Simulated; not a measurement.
Relaxing Ca2Si

Level of theory: DFT PBE, scalar-relativistic, plane waves, PAW. Run with 420 eV cutoff, 8×8×6 k-mesh, Gaussian smearing of 0.02 eV, no spin polarisation.

What was changed: biaxial strain in the a-b plane, c and atoms relaxed: -3.0 %.

Input:

```yaml
crystal:
  lattice:
    - [3.4751772814, 3.4751772814, 0.0]
    - [-3.4751772814, 3.4751772814, 0.0]
    - [0.0, 0.0, 7.2942896339]
  atoms:
    - { symbol: Ca, position: [0.5, 0.0, 0.75] }
    - { symbol: Ca, position: [0.0, 0.5, 0.75] }
    - { symbol: Ca, position: [0.0, 0.5, 0.25] }
    - { symbol: Ca, position: [0.5, 0.0, 0.25] }
    - { symbol: Si, position: [0.0, 0.0, 0.0] }
    - { symbol: Si, position: [0.5, 0.5, 0.5] }
basis:
  ecutwfc: 420
kpoints:
  mp_grid: { grid: [8, 8, 6] }
hamiltonian:
  xc: pbe
scf:
  occupations: { method: gaussian, width: 0.02 }
output:
  forces: true
  stress: true
  eigenvalues: true
relax:
  adjacent_minimum: "off"
  f_tol: 0.008
  max_steps: 40
  cell: { stress_tol: 0.05, fix: [a, b, gamma] }
```

F is the free energy. Steps run on the plane waves of an earlier cell, but the last one, and at times one on the way, on a freshly chosen basis, so a repeated geometry can differ a little in energy. The held parts of the cell keep their stress, so P needn't end at zero.

Steps:

```
step F − F(1) (eV) largest force component (eV/Å) V (Å³/atom) P (GPa)
   1         0.0000                           0.000       29.364     1.71
   2        -0.0020                           0.000       29.101     2.12
   3        -0.0023                           0.000       29.171     2.01
   4        -0.0022                           0.000       29.171     2.00
```

Relaxed structure:

```yaml
crystal:
  lattice:
    - [3.47518, 3.47518, 0.00000]
    - [-3.47518, 3.47518, 0.00000]
    - [0.00000, 0.00000, 7.24634]
  atoms:
    - { symbol: Ca, position: [0.50000, 0.00000, 0.75000] }
    - { symbol: Ca, position: [0.00000, 0.50000, 0.75000] }
    - { symbol: Ca, position: [0.00000, 0.50000, 0.25000] }
    - { symbol: Ca, position: [0.50000, 0.00000, 0.25000] }
    - { symbol: Si, position: [0.00000, 0.00000, 0.00000] }
    - { symbol: Si, position: [0.50000, 0.50000, 0.50000] }
```

Symmetry: I4/mmm, No. 139, tetragonal system. Conventional cell: a = 4.915 Å, b = 4.915 Å, c = 7.246 Å, α = 90.00°, β = 90.00°, γ = 90.00°. Ca (site symmetry -4m2) has 4 Si at 3.05 Å and 4 Ca at 3.48 Å as nearest neighbours. Around Si (site symmetry 4/mmm) lie 8 Ca at 3.05 Å.

The run converged. The run took of the order of 90 core-seconds.